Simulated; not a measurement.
CoO:
```xyz
4
Lattice="1.5704 0.9067 4.9563 -1.5704 0.9067 4.9563 0.0000 -1.8133 4.9563" Properties=species:S:1:pos:R:3 pbc="T T T"
O      0.0000     0.0000     1.8588
Co     0.0000     0.0000    14.8687
O      0.0000     0.0000     9.2933
Co     0.0000     0.0000     7.4342
```
Starting moments (μB, in the order of the atoms O Co O Co): -0.2 2.0 0.2 -2.0.

Relaxed with PBEsol.

Which orbitals make up the states near the Fermi level in PBEsol (plane waves, PAW)?

Within 0.5 eV of the Fermi level: Co 3d 80 %, O 2p 16 %. Projections are on Löwdin-orthogonalised atomic valence shells; empty p or d shells of many metals are not among them.

Tabulate the density of states.

States/eV per cell of 4 atoms, in 0.25 eV bins, energy from the Fermi level.

| E (eV) | total | Co 3d | O 2p | Co 4s |
|---|---|---|---|---|
| -7.85 | 1.02 | 0.18 | 0.72 | 0.11 |
| -7.60 | 6.13 | 0.97 | 4.38 | 0.65 |
| -7.35 | 5.82 | 0.95 | 4.24 | 0.52 |
| -7.10 | 2.73 | 0.53 | 1.98 | 0.16 |
| -6.85 | 0.35 | 0.11 | 0.22 | 0.02 |
| -6.60 | 5.95 | 1.61 | 4.07 | 0.21 |
| -6.35 | 9.30 | 2.66 | 6.39 | 0.17 |
| -6.10 | 6.66 | 1.67 | 4.82 | 0.09 |
| -5.85 | 6.06 | 1.28 | 4.68 | 0.03 |
| -5.60 | 3.98 | 0.62 | 3.28 | 0.00 |
| -5.35 | 0.00 | 0.00 | 0.00 | 0.00 |
| -5.10 | 0.00 | 0.00 | 0.00 | 0.00 |
| -4.85 | 0.00 | 0.00 | 0.00 | 0.00 |
| -4.60 | 0.00 | 0.00 | 0.00 | 0.00 |
| -4.35 | 0.00 | 0.00 | 0.00 | 0.00 |
| -4.10 | 0.00 | 0.00 | 0.00 | 0.00 |
| -3.85 | 0.00 | 0.00 | 0.00 | 0.00 |
| -3.60 | 0.00 | 0.00 | 0.00 | 0.00 |
| -3.35 | 0.00 | 0.00 | 0.00 | 0.00 |
| -3.10 | 1.43 | 1.28 | 0.08 | 0.00 |
| -2.85 | 3.98 | 3.54 | 0.24 | 0.02 |
| -2.60 | 2.40 | 2.22 | 0.12 | 0.01 |
| -2.35 | 8.81 | 8.23 | 0.42 | 0.02 |
| -2.10 | 4.69 | 4.26 | 0.33 | 0.01 |
| -1.85 | 6.01 | 5.20 | 0.65 | 0.02 |
| -1.60 | 2.47 | 2.07 | 0.32 | 0.01 |
| -1.35 | 6.39 | 5.39 | 0.84 | 0.01 |
| -1.10 | 4.02 | 3.47 | 0.45 | 0.01 |
| -0.85 | 1.50 | 1.40 | 0.07 | 0.00 |
| -0.60 | 6.32 | 5.53 | 0.61 | 0.04 |
| -0.35 | 6.23 | 5.09 | 0.96 | 0.04 |
| -0.10 | 1.95 | 1.44 | 0.45 | 0.01 |
| 0.15 | 3.77 | 3.04 | 0.55 | 0.02 |
| 0.40 | 1.32 | 1.02 | 0.18 | 0.04 |
| 0.65 | 4.99 | 3.87 | 0.80 | 0.09 |
| 0.90 | 5.75 | 4.36 | 0.97 | 0.17 |
| 1.15 | 3.40 | 2.59 | 0.65 | 0.05 |
| 1.40 | 2.55 | 1.83 | 0.59 | 0.06 |
| 1.65 | 1.53 | 1.04 | 0.41 | 0.05 |
| 1.90 | 1.04 | 0.63 | 0.29 | 0.08 |
| 2.15 | 0.27 | 0.06 | 0.06 | 0.11 |
| 2.40 | 0.27 | 0.03 | 0.05 | 0.14 |
| 2.65 | 0.29 | 0.02 | 0.05 | 0.16 |
| 2.90 | 0.30 | 0.02 | 0.05 | 0.17 |
| 3.15 | 0.33 | 0.02 | 0.05 | 0.20 |
| 3.40 | 0.37 | 0.02 | 0.06 | 0.22 |
| 3.65 | 0.41 | 0.02 | 0.06 | 0.25 |
| 3.90 | 0.45 | 0.02 | 0.06 | 0.28 |
| 4.15 | 0.49 | 0.02 | 0.06 | 0.30 |
| 4.40 | 0.55 | 0.03 | 0.07 | 0.33 |
| 4.65 | 0.60 | 0.03 | 0.07 | 0.36 |
| 4.90 | 0.67 | 0.03 | 0.07 | 0.39 |

Space group R3m (nearly zinc blende). The start of the workflow was typed in or built on a structure type; the Crystallography Open Database copy checked does not list it. It is not the phase usual at ambient conditions (space group No. 225). The cell lies within 0.15 Å of space group F-43m (zinc blende), so the lower symmetry may be a remainder of the relaxation or due to the spin order. Symmetry was held in the PBEsol relaxation, as lowered by the spin order; whether a distortion lowers the energy is not shown. Magnetic state: antiferromagnetic, chosen from 3 collinear starts compared on coarse meshes (ties went to the first, and starts can fall back to one state), not a proven ground state. No Hubbard U is applied. The states at the Fermi level are probably a failure of the functional: rock-salt CoO is a correlated insulator, whose gap semilocal functionals without U can close. A wrong spin order can also close a gap.

Potentials: the earlier of the program's two PAW sets. The files were generated under PBE; for other functionals the program regenerates the frozen cores, and for LDA and PBEsol the local potential too.
